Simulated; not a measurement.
Energy landscape near a ZrRh3 structure

Computed with an electronic-structure code, DFT PBEsol, scalar-relativistic, plane waves, PAW.

Cutoff 420 eV; k points 10×10×10 on the computed 4-atom cell (Γ-centred); Gaussian smearing, width 0.10 eV; no spin polarisation.

Reference cell:

```
Zr Rh
1.0
     3.92000    0.00000    0.00000
     0.00000    3.92000    0.00000
     0.00000    0.00000    3.92000
Zr Rh
1 3
Direct
  0.00000 0.00000 0.00000
  0.00000 0.50000 0.50000
  0.50000 0.00000 0.50000
  0.50000 0.50000 0.00000
```

Each variant moves atoms of this cell by the vectors given, if any (Å), and then applies a symmetric strain (tensor components, Cartesian axes). The reference cell isn't relaxed at this level. Energies are per atom at zero smearing, counted from the lowest variant. Pressure is positive in compression.

1. strain (xx yy zz yz xz xy, %) -1.36 -1.30 -1.76 -0.05 1.00 0.29; moves: Zr1 (0.003, -0.108, 0.009); Rh2 (-0.041, 0.017, 0.054); Rh3 (-0.019, 0.109, -0.085); Rh4 (0.057, -0.018, 0.022)
2. no strain; moves: Zr1 (0.120, -0.078, 0.043)
3. strain (xx yy zz yz xz xy, %) 3.97 2.33 2.61 0.56 -0.04 -0.34; moves: Zr1 (0.040, -0.089, -0.045); Rh2 (-0.139, 0.027, 0.020); Rh3 (0.059, 0.013, 0.012); Rh4 (0.040, 0.050, 0.013)
4. strain (xx yy zz yz xz xy, %) -1.71 -1.71 -1.71 0.00 0.00 0.00

Order the variants by energy, lowest first.

4 (0.0 meV/atom), 2 (7.0 meV/atom), 1 (57.9 meV/atom), 3 (121.8 meV/atom).

Order them by pressure, highest first.

1 (10.94 GPa), 4 (10.35 GPa), 2 (-1.69 GPa), 3 (-16.52 GPa).

Cost: 4 timed runs behind this (PBEsol single point; inputs of 4 atoms) took 1.6 to 25 s of wall time each, on one thread (processor not recorded). The program was a development build.
